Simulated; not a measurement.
Level of theory: DFT, PBEsol, scalar-relativistic, collinear spin; plane waves to 420 eV with PAW datasets, 14×14×14 k-mesh, Gaussian smearing of 0.05 eV; PAW files: the program's generated set soft_2.

A crystal of composition XAl2, relaxed at this level of theory, gives this pattern between 10° and 80°.

Cu Kα1 powder pattern (kinematic, no thermal factors).
```tsv
2θ (°)	relative intensity
15.49	84
28.31	100
31.28	23
36.13	96
38.84	40
42.05	31
47.71	10
48.52	19
50.69	25
56.09	14
58.56	12
63.14	18
63.63	15
64.01	22
65.27	2
65.64	12
68.56	31
76.66	11
77.28	10
78.62	5
```

Problem. Which lattice and cell does the pattern come from?

Solution. Tetragonal, space group I4/mmm (No. 139), a = 3.277 Å, b = 3.277 Å, c = 11.428 Å, α = 90.00°, β = 90.00°, γ = 90.00°. The line positions fix the lattice at most, not the space group, and lines under 1 % of the strongest aren't listed; this is the group of the computed cell.

A compound XAl2 has these computed properties.

```yaml
Band_gap: zero (metallic)
Density_of_states_at_the_Fermi_level: 0.74 states/(eV·atom)
Magnetic_state: ferromagnetic (the only order tried)
Site_spin_moments: X 6.81 μB
Spin_moment_of_the_cell: 7.14 μB
f_electrons_orthogonalised_atomic_orbitals: X 7.17
```

Sites: X on 2a, Al on 4e.

Problem. Which element is X?
A. Cm
B. Th
C. Pa
D. Ra

Solution. A. X is Cm, so the compound is CmAl2.

This is a trial structure made by placing the elements on a prototype's sites, so it needn't be the stable form.

Without a U the 5f levels of Cm lie too near the Fermi level, so their share of the states there, and what hangs on it, is overstated. Spin–orbit coupling, which matters for such heavy elements, is left out. The run wasn't fully tested for a lower electronic state. Site moments are of spin, integrated over atomic spheres. No antiparallel order was tried.

Time and hardware: the run behind this (3 atoms in its input, 2 SCF iterations) took 50 s of wall time on 4 threads (processor not recorded). The program was a development build.
